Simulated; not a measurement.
hypothetical SiSe$_{2}$ (2H-MoS2 type, space group P6_3/mmc)

```xyz
6
Lattice="3.4819 0.0000 0.0000 -1.7410 3.0154 0.0000 0.0000 0.0000 11.2311" Properties=species:S:1:pos:R:3 pbc="T T T"
Si     0.0000     2.0103     2.8078
Si     1.7410     1.0051     8.4233
Se     0.0000     2.0103     6.8506
Se     1.7410     1.0051     1.2350
Se     1.7410     1.0051     4.3805
Se     0.0000     2.0103     9.9960
```

The slice is a (0001) plane (indices of the conventional cell) through the point (0.333, 0.667, 0.890) (fractional), spanned by u = [110] and v = [1 -1 0] in vectors of this cell: u (3.48 Å) and v (6.03 Å, at 90° to u). It covers one period; positions are fractions (u, v).

Calculation: PBEsol (plane waves to 420 eV, PAW, scalar-relativistic). k mesh 15×15×4. Inside the PAW spheres the values are not all-electron values, and peaks at nuclei hang on which shells count as valence. SiSe2 was placed on the 2H-MoS2 prototype; in this space group it isn't among the measured cells at hand, so it is a hypothetical phase, unless it forms under other conditions; the measured ambient cells at hand have space group No. 72. SiSe2 was relaxed with its symmetry unable to fall.

Predict the map of the valence electron density on the slice.


```
|%#+-:...:-+#|
|++=-:...:-=+|
|---:.. ..:--|
|::.... ....:|
|   .......  |
|   ..:::..  |
|  .:-----:. |
|  .-=+++=-. |
| .:-+#%#+-:.|
|..:-*%@%*-:.|
|..:-+#%#+-:.|
|..:-=+++=-:.|
| ..:-----:..|
| ....:::....|
|....     ...|
|::..     ..:|
|---:.   .:--|
|++=-.   .-=+|
|%#+-:. .:-+#|
|@%*-:...:-*%|
```
Scale: ten equal steps from -1.27 (start of ' ') to 1.66 (end of '@'), in the order ' .:-=+*#%@'. Values: log₁₀ of the valence density in e/Å³. The map has 12 points along u (one character each, u = 0 at the left) and 20 along v (v = 0 in the bottom row). The scale is logarithmic, as a density can span decades between atoms and voids.
